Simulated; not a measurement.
MoSe2:
```
MoSe2
1.0
    1.62658     0.93910     6.34326
   -1.62658     0.93910     6.34326
    0.00000    -1.87821     6.34326
Mo Se
1 2
Direct
  0.33319   0.33319   0.33319
  0.57962   0.57962   0.57962
  0.75352   0.75352   0.75352
```

Relaxed with LDA. Special points in fractions of this cell's reciprocal vectors: Γ (0.000, 0.000, 0.000); T (0.500, 0.500, 0.500); H2 (0.819, 0.181, 0.500); H0 (0.500, -0.181, 0.181); L (0.500, 0.000, 0.000); S0 (0.341, -0.341, 0.000); S2 (0.659, 0.000, 0.341); F (0.500, 0.000, 0.500).

Task: List the band energies nearest the valence-band maximum at these points for LDA (plane waves, PAW).

Result: In eV from the valence-band maximum; about four levels below and three above (degenerate sets whole), none deeper than 8.9 eV; points with the same levels are listed once.

```tsv
k	below	above
Γ	-1.63 -1.63 -1.30 -0.74	2.45 2.45 2.90 2.90
T	-2.67 -2.67 -1.59 -1.59 0.00	2.61 2.61 2.70 2.70
H2	-4.04 -3.61 -2.58 -0.49	1.16 1.99 2.88
L	-3.38 -2.13 -1.35 -0.93	1.60 1.82 3.42
S0	-4.06 -3.52 -2.64 -0.48	1.13 2.00 2.85
F	-3.26 -2.82 -1.24 -1.12	1.55 2.02 2.91
```

Space group R3m. The workflow started from a Materials Project entry (that database holds measured and hypothetical structures alike); the Crystallography Open Database copy checked does not list it. It is not the phase usual at ambient conditions (space group No. 194). The LDA relaxation kept the symmetry of its start; whether a distortion lowers the energy is not shown. The run is not spin-polarised. A crystal of weakly bound layers computed without a dispersion correction: the cell and the soft elastic constants depend strongly on that. Scalar-relativistic: spin–orbit coupling is off unless named, which matters more the heavier the elements.

Potentials: the later of the program's two PAW sets.
